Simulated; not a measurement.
Input:

Input:
```yaml
crystal:
  lattice:
    - [7.6631991625, 0.0, 0.0]
    - [-3.8315995813, 6.636525149, 0.0]
    - [0.0, 0.0, 2.9262578125]
  atoms:
    - { symbol: Si, position: [0.2310994434, 0.8249964306, 0.75] }
    - { symbol: Si, position: [0.7689005566, 0.1750035694, 0.25] }
    - { symbol: Si, position: [0.4061030128, 0.2310994434, 0.25] }
    - { symbol: Si, position: [0.5938969872, 0.7689005566, 0.75] }
    - { symbol: Si, position: [0.1750035694, 0.4061030128, 0.75] }
    - { symbol: Si, position: [0.8249964306, 0.5938969872, 0.25] }
    - { symbol: N, position: [0.3333333333, 0.6666666667, 0.75] }
    - { symbol: N, position: [0.6666666667, 0.3333333333, 0.25] }
    - { symbol: N, position: [0.9691719264, 0.6699997278, 0.75] }
    - { symbol: N, position: [0.0308280736, 0.3300002722, 0.25] }
    - { symbol: N, position: [0.2991721986, 0.9691719264, 0.25] }
    - { symbol: N, position: [0.7008278014, 0.0308280736, 0.75] }
    - { symbol: N, position: [0.3300002722, 0.2991721986, 0.75] }
    - { symbol: N, position: [0.6699997278, 0.7008278014, 0.25] }
kpoints:
  mp_grid: { grid: [4, 4, 9] }
basis: { xc_grid: 2 }
hamiltonian:
  xc: pbe
  pseudopotentials: { paw: { folder: ./paw }, kind: paw }
scf:
  occupations: { method: gaussian, width: 0.01 }
relax:
  f_tol: 0.01
  max_steps: 60
  cell: { stress_tol: 0.03 }
output: { eigenvalues: true }
```

Output (shortened):

```
Pseudopotential: Si, paw, valence charge 4
Pseudopotential: N, paw, valence charge 5
Functional definition: PBE
Crystal: 14 atoms, lattice volume = 148.821 Å³
Basis set: ecut = 420 eV, 2907 PW (Γ), exchange–correlation on 108×108×40 points (8 copies of the dense FFT grid, shifted against one another)
Bands: 46, of which v1, the nominal top of the filled ones, is band 32 counted from 1 (31 counted from 0)
Symmetry: 12 space group operations
Space group: P63/m (ITA 176), of the structure as read, at distance tolerance 5.3e-5 Å
k-points: 20 of 144
SCF iter   1: F=—  HF=-6912.946697 eV  |F-HF|=—  |Δ(HF+E_count)|=         —  Δρ=1.52e-1  dr2=3.64e1  ethr=3.10e-3  ⟨swp⟩=6.8  Hψ=4399  notcnv=0  defer=24
preconditioner: auto → Resta (q_TF=auto, 2.370 Å⁻¹)
SCF iter   2: F=—  HF=-6902.058785 eV  |F-HF|=—  |Δ(HF+E_count)|=    1.09e1  Δρ=4.88e-2  dr2=2.01e0  ethr=3.10e-3  ⟨swp⟩=3.8  Hψ=2464  notcnv=0  defer=157
SCF iter   3: F=—  HF=-6901.833879 eV  |F-HF|=—  |Δ(HF+E_count)|=   2.25e-1  Δρ=2.47e-2  dr2=5.04e-1  ethr=3.10e-3  ⟨swp⟩=1.1  Hψ=1051  notcnv=0  defer=159
SCF iter   4: F=—  HF=-6901.822074 eV  |F-HF|=—  |Δ(HF+E_count)|=   1.18e-2  Δρ=2.16e-3  dr2=8.43e-3  ethr=7.88e-4  ⟨swp⟩=2.2  Hψ=917  notcnv=0  defer=159
SCF iter   5: F=—  HF=-6901.829081 eV  |F-HF|=—  |Δ(HF+E_count)|=   7.01e-3  Δρ=1.56e-3  dr2=3.66e-3  ethr=1.32e-5  ⟨swp⟩=3.4  Hψ=1645  notcnv=0  defer=159
SCF iter   6: F=—  HF=-6901.828977 eV  |F-HF|=—  |Δ(HF+E_count)|=   1.04e-4  Δρ=3.83e-4  dr2=2.58e-4  ethr=5.72e-6  ⟨swp⟩=2.6  Hψ=1466  notcnv=0  defer=159
SCF iter   7: F=—  HF=-6901.829145 eV  |F-HF|=—  |Δ(HF+E_count)|=   1.68e-4  Δρ=8.26e-5  dr2=1.70e-5  ethr=4.03e-7  ⟨swp⟩=2.2  Hψ=1421  notcnv=0  defer=159
SCF iter   8: F=—  HF=-6901.828909 eV  |F-HF|=—  |Δ(HF+E_count)|=   2.35e-4  Δρ=1.99e-5  dr2=6.25e-7  ethr=2.65e-8  ⟨swp⟩=2.0  Hψ=1602  notcnv=0  defer=159
SCF iter   9: F=-6901.828911 eV  HF=-6901.828911 eV  |F-HF|=2.66e-8  |Δ(HF+E_count)|=   1.54e-6  Δρ=2.95e-6  dr2=1.24e-8  ethr=1.56e-10  ⟨swp⟩=17.7  Hψ=6163  notcnv=0
SCF 1 converged in 9 iterations: F = -6901.828911 eV  dr2 = 1.24e-8
relax step   1: F+E_penalty+E_count = -6901.82891071 eV  Δ(F+E_penalty+E_count) = +0.000e0 eV  max|allowed force component| = 1.655e-4 eV/Å  Δτ_max = 0.0000 Å  P = +0.001 GPa  Ω = 148.821 Å³  (9 SCF iters, dr2 threshold 1.00e-7 eV, accepted)
Crystal: 14 atoms, lattice volume = 148.821 Å³
iter 1 solved again at ethr=3.75e-7 eV; its pass at ethr=3.10e-3 eV (dr2=2.40e-4 eV) is discarded
SCF iter   1: F=—  HF=-6901.829188 eV  |F-HF|=—  |Δ(HF+E_count)|=         —  Δρ=4.93e-6  dr2=2.57e-8  ethr=3.75e-7  ⟨swp⟩=6.0  Hψ=7887  notcnv=0
preconditioner: auto → Resta (q_TF=auto, 2.370 Å⁻¹)
SCF iter   2: F=—  HF=-6901.828911 eV  |F-HF|=—  |Δ(HF+E_count)|=   2.77e-4  Δρ=2.83e-6  dr2=9.39e-9  ethr=4.02e-11  ⟨swp⟩=4.0  Hψ=2384  notcnv=0
SCF iter   3: F=—  HF=-6901.828911 eV  |F-HF|=—  |Δ(HF+E_count)|=   6.87e-9  Δρ=1.56e-6  dr2=3.18e-9  ethr=1.47e-11  ⟨swp⟩=2.8  Hψ=1463  notcnv=0
SCF iter   4: F=—  HF=-6901.828911 eV  |F-HF|=—  |Δ(HF+E_count)|=   7.52e-9  Δρ=4.30e-7  dr2=3.11e-10  ethr=4.97e-12  ⟨swp⟩=2.0  Hψ=1541  notcnv=0
SCF iter   5: F=—  HF=-6901.828911 eV  |F-HF|=—  |Δ(HF+E_count)|=  4.62e-10  Δρ=3.67e-7  dr2=1.02e-10  ethr=1.00e-12  ⟨swp⟩=2.0  Hψ=1321  notcnv=0
SCF iter   6: F=-6901.828911 eV  HF=-6901.828911 eV  |F-HF|=4.55e-12  |Δ(HF+E_count)|=  7.55e-11  Δρ=1.74e-7  dr2=2.44e-11  ethr=1.00e-12  ⟨swp⟩=4.6  Hψ=3017  notcnv=0
SCF 2 converged in 6 iterations: F = -6901.828911 eV  dr2 = 2.44e-11
relax step   2: F+E_penalty+E_count = -6901.82891072 eV  Δ(F+E_penalty+E_count) = -5.222e-9 eV  max|allowed force component| = 1.429e-4 eV/Å  Δτ_max = 0.0000 Å  P = +0.001 GPa  Ω = 148.821 Å³  stress off target by 4.93e-3 GPa  SCF on the basis re-selected at …
basis re-selected at this cell: Δ(F+E_penalty+E_count) = -5.222e-9 eV, ΔP =  0.000 GPa vs the last step
the relaxation is at rest under the 12 symmetry operations that the run kept from its start: a minimum is not shown …
SCF converged after 6 iterations
Free energy (F): -6901.828911 eV
Harris-Foulkes:  -6901.828911 eV  (|F-HF|=4.55e-12)
Internal energy: -6901.828911 eV  (E = F + TS)
E sigma→0 (E₀):  -6901.828911 eV
Fermi energy:    10.139235 eV
--- Per-component energies (eV) ---
  E_band       = 50.514969
  E_kinetic    = 1327.800627
  E_local      = -2044.068407  (includes V_loc(G=0)·N_el)
  E_nonlocal   = 403.914805
  E_hartree    = 722.357069
  E_xc         = -826.262290
  E_vxc        = -905.483331  (∫ρ·V_xc dr)
  E_paw        = -4097.937024  (= ΣΔE_a)
  E_vpaw       = -176.369972  (= ΣTr[D̂ρ^β])
  E_aug_tail   = 0.007233  (compensation charges beyond the density's cutoff)
  E_ewald      = -2387.640924
  E_smearing   =  0.000000  (= −TS)
  E_closure    = 0.000000  (closes the sum)
  Σ components = -6901.828911   (vs F -6901.828911, Δ=0.00e0)
  [band-id]    e_kinetic+e_local+e_nonlocal+2·e_hartree+e_vxc+e_vpaw+e_augmentation_tail = 50.515093   (vs E_band 50.514969, Δ=1.24e-4)
--- Forces (eV/Å), atoms counted from 1 ---
  atom   1  Si    -0.00011208     0.00009050     0.00000000
  atom   2  Si     0.00011208    -0.00009050     0.00000000
  atom   3  Si    -0.00013442    -0.00005181     0.00000000
  atom   4  Si     0.00013442     0.00005181     0.00000000
  atom   5  Si    -0.00002234    -0.00014231     0.00000000
  atom   6  Si     0.00002234     0.00014231     0.00000000
  atom   7  N      0.00000000     0.00000000     0.00000000
  atom   8  N      0.00000000     0.00000000     0.00000000
  atom   9  N      0.00014294    -0.00002998     0.00000000
  atom  10  N     -0.00014294     0.00002998     0.00000000
  atom  11  N      0.00009743     0.00010880     0.00000000
  atom  12  N     -0.00009743    -0.00010880     0.00000000
  atom  13  N     -0.00004551     0.00013878     0.00000000
  atom  14  N      0.00004551    -0.00013878     0.00000000
  max |Σ_I F_I| component: 1.15e-18 eV/Å
--- Stress (GPa, compression-positive) ---
       -0.000934       0.000002       0.000000
       -0.000002      -0.000934       0.000000
        0.000000       0.000000       0.004926
  P = ⅓ Tr σ = 0.0010 GPa (0.010 kbar)
--- Band table (eV; the first three rows and the last of 20) ---
  k-point 0: bands = ["-10.0413", "-8.6220", "-8.6220", "-7.9940", "-7.8532", "-7.8532", "-6.6430", "-6.3425", "-0.0118", "-0.0118", "0.0700", "0.7422", "0.7422", "2.2775", "2.2775", "3.1583", "3.4990", "4.0176", "4.0176", "4.1697", "4.1697", "4.7380", …
  k-point 1: bands = ["-9.8958", "-8.4910", "-8.4910", "-7.8928", "-7.7407", "-7.7407", "-6.5862", "-6.3214", "0.0062", "0.0062", "0.1654", "0.7661", "0.7661", "2.3301", "2.3301", "2.8781", "3.1662", "3.6020", "3.6020", "3.6693", "3.6693", "4.6001", "4.6586", …
  k-point 2: bands = ["-9.4727", "-8.1188", "-8.1188", "-7.6190", "-7.4350", "-7.4350", "-6.4465", "-6.3091", "-0.1213", "-0.1213", "0.4244", "0.6321", "0.6321", "1.6809", "2.3270", "2.3270", "2.7571", "2.7571", "2.7991", "3.0670", "3.0670", "3.7618", …
  k-point 19: bands = ["-7.8192", "-7.5966", "-7.2835", "-7.0129", "-6.8852", "-6.7536", "-6.3677", "-6.3337", "-1.0703", "-0.9518", "-0.6702", "-0.3246", "-0.0562", "0.2648", "1.1852", "1.7597", "1.9886", "2.2548", "3.0407", "3.2216", "3.4425", "3.5232", …
--- Relaxed structure (1 steps of the walk, 1 accepted, 1 SCFs on fresh bases) ---
  F+E_penalty+E_count = -6901.82891072 eV   max|allowed force component| = 1.429e-4 eV/Å   (the final SCF, on the basis selected at the relaxed cell)
  cell:  # Å, volume = 148.8207 Å³
    - [7.663199162508871, 2.8867529441763372e-11, 0.0]
    - [-3.8315995812794355, 6.636525148977883, 0.0]
    - [0.0, 0.0, 2.9262578125]
  atoms:
    - { symbol: Si, position: [0.2310994434, 0.8249964305999999, 0.75] }
    - { symbol: Si, position: [0.7689005566, 0.1750035694, 0.24999999999999997] }
    - { symbol: Si, position: [0.40610301279999994, 0.23109944339999997, 0.24999999999999997] }
    - { symbol: Si, position: [0.5938969872, 0.7689005566, 0.75] }
    - { symbol: Si, position: [0.1750035694, 0.4061030128, 0.75] }
    - { symbol: Si, position: [0.8249964306, 0.5938969871999998, 0.24999999999999997] }
    - { symbol: N, position: [0.33333333333333326, 0.6666666666666667, 0.75] }
    - { symbol: N, position: [0.6666666666666667, 0.3333333333333333, 0.24999999999999997] }
    - { symbol: N, position: [0.9691719264, 0.6699997277999998, 0.75] }
    - { symbol: N, position: [0.030828073600000033, 0.3300002722, 0.24999999999999997] }
    - { symbol: N, position: [0.2991721986, 0.9691719263999999, 0.24999999999999997] }
    - { symbol: N, position: [0.7008278013999999, 0.030828073599999995, 0.75] }
    - { symbol: N, position: [0.33000027219999994, 0.2991721986, 0.75] }
    - { symbol: N, position: [0.6699997277999998, 0.7008278013999999, 0.24999999999999997] }
```

Cost: about 29 core-seconds (a rough figure) on shared cores.

Space group P6_3/m. Symmetry was held in the PBE relaxation.

Potentials: the earlier of the program's two PAW sets.

The program is a plane-wave DFT code.
